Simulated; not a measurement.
# Which starts lead to the lowest B2P5 cell?

Method: DFT PBE, scalar-relativistic, plane waves, PAW. Each cell gets a short relaxation within its symmetry: 420 eV, a coarse mesh through Γ, smearing of 0.2 eV, at most 16 steps to 0.08 eV/Å and 0.8 GPa. No spin polarisation. Energies are free energies per atom, good to about 0.1 eV/atom between metallic cells, end volumes are rough, and groups of ends are read at 0.1 Å.

The candidates are structure types from databases with the species swapped, cells proposed by chemical analogy and random cells on Wyckoff sites, with guessed sizes.

| # | made from | sites | V start (Å³/atom) |
| --- | --- | --- | --- |
| 1 | random sites (F-43m) | B 4c, 4a; P 16e, 4d | 16.6 |
| 2 | proposed by analogy (P-42m) | B 2f; P 1a, 4n | 15.7 |
| 3 | random sites (Cmmm) | B 4e; P 4i, 4j, 2a | 19.5 |
| 4 | random sites (P-3m1) | B 1b, 1a; P 2d, 3f | 17.3 |
| 5 | Ta2O5 cell (C2) | B 4c; P 4c, 4c, 2b | 14.3 |
| 6 | random sites (P-3m1) | B 1a, 1b; P 3e, 2d | 19.9 |
| 7 | proposed by analogy (P-3m1) | B 2d, 2c; P 2c, 2d, 2d, 2c, 2d | 15.3 |
| 8 | random sites (C2/m) | B 4f; P 2b, 4g, 4h | 15.9 |
| 9 | random sites (P6/mmm) | B 2e; P 4h, 1a | 16.7 |
| 10 | random sites (R-3m) | B 3b, 3a; P 6c, 9d | 19.2 |
| 11 | Mn2Au5 cell (C2/m) | B 4i; P 4i, 4i, 2a | 15.4 |
| 12 | Ga2Te5 cell (I4/m) | B 4d; P 8h, 2a | 18.0 |
| 13 | Ta2O5 cell (P2/m) | B 2m; P 2n, 2m, 1c | 20.3 |
| 14 | proposed by analogy (Pmmn) | B 4e; P 4e, 2a, 4e | 15.7 |
| 15 | random sites (Cmmm) | B 4i; P 8q, 2a | 19.1 |
| 16 | Li5Sn2 cell (R-3m) | B 6c; P 3b, 6c, 6c | 18.9 |
| 17 | random sites (I4/mmm) | B 4c; P 8j, 2a | 16.3 |
| 18 | random sites (Cm) | B 4b; P 4b, 2a, 2a, 2a | 19.9 |
| 19 | Rb2Te5 cell (C2/m) | B 4i; P 2a, 8j | 18.0 |
| 20 | proposed by analogy (Pm) | B 1a, 1a, 1b, 1b; P 1a, 1a, 1a, 1b, 1b, 1b, 1a, 1b, 1a, 1b | 15.3 |
| 21 | Ta2O5 cell (Pmmm) | B 1d, 1a; P 2q, 1h, 1b, 1e | 18.7 |
| 22 | proposed by analogy (P-3m1) | B 2c, 2d; P 2c, 2d, 2d, 2d, 2d | 15.3 |
| 23 | random sites (P-4m2) | B 2e; P 4j, 1d | 18.5 |
| 24 | random sites (P6mm) | B 1a, 1a; P 2b, 2b, 1a | 16.3 |

Question: Which candidates end lowest after the short relaxation, and how do the others rank?

Answer: The lowest end has space group Pm (No. 6) and 16.8 Å³/atom; only candidate 20 reaches it. The lowest start before relaxing, candidate 7, ends close behind. 1 other end lies within 0.1 eV/atom of it, so the top isn't resolved yet.

| # | E start (eV/atom) | E end (eV/atom) | end group | V end (Å³/atom) | finished | same end as |
| --- | --- | --- | --- | --- | --- | --- |
| 20 | 0.18 | 0.00 | Pm | 16.8 | yes | - |
| 7 | 0.08 | 0.05 | P-3m1 | 15.0 | yes | - |
| 2 | 0.33 | 0.12 | P-42m | 14.3 | yes | - |
| 22 | 0.15 | 0.14 | P-3m1 | 15.3 | yes | - |
| 5 | 1.09 | 0.33 | C2 | 14.3 | yes | - |
| 12 | 0.78 | 0.33 | I4/m | 13.3 | yes | - |
| 14 | 1.22 | 0.35 | Pmmn | 17.4 | stopped early | - |
| 19 | 1.52 | 0.44 | C2/m | 14.2 | yes | - |
| 18 | 1.12 | 0.56 | Cm | 16.7 | yes | - |
| 23 | 2.19 | 0.66 | P-4m2 | 29.6 | yes | - |
| 11 | 1.57 | 0.68 | C2/m | 14.1 | stopped early | - |
| 13 | 1.34 | 0.73 | P2/m | 14.7 | stopped early | - |
| 4 | 1.25 | 0.83 | P6/mmm | 15.1 | yes | - |
| 3 | 1.59 | 0.84 | Cmmm | 18.8 | stopped early | - |
| 8 | 1.44 | 0.84 | C2/m | 15.1 | yes | - |
| 15 | 2.08 | 0.87 | Cmmm | 13.4 | stopped early | - |
| 16 | 1.88 | 0.91 | R-3m | 13.3 | stopped early | - |
| 17 | 1.38 | 0.95 | I4/mmm | 14.9 | stopped early | - |
| 9 | 1.54 | 0.96 | P6/mmm | 13.1 | yes | - |
| 24 | 1.27 | 0.96 | P6/mmm | 13.2 | yes | 9 |
| 10 | 1.85 | 1.20 | R-3m | 12.5 | yes | - |
| 21 | 1.38 | 1.21 | Pmmm | 15.1 | yes | - |
| 6 | 1.85 | 1.23 | P-3m1 | 12.8 | yes | - |
| 1 | 4.47 | 1.88 | F-43m | 29.8 | yes | - |

Energies count from the lowest end; groups are read at 0.1 Å. Cells stopped early, at the step cap or the time limit, are upper bounds. Ends are matched loosely, so a merged end can be a slightly distorted copy, and ends listed apart can be strained forms of one structure.

No dispersion correction is applied, so the spacing and binding between layers, chains or molecules are poorly described (Pm, P-3m1 at 15.0 Å³/atom, P-3m1 at 15.3 Å³/atom), and this can change margins and order among such cells. The runs shown took about 16 CPU minutes on Arm Neoverse V2, a shared host. Some structure types and database cells were kept out of the candidates from the start, so a known form may be missing.
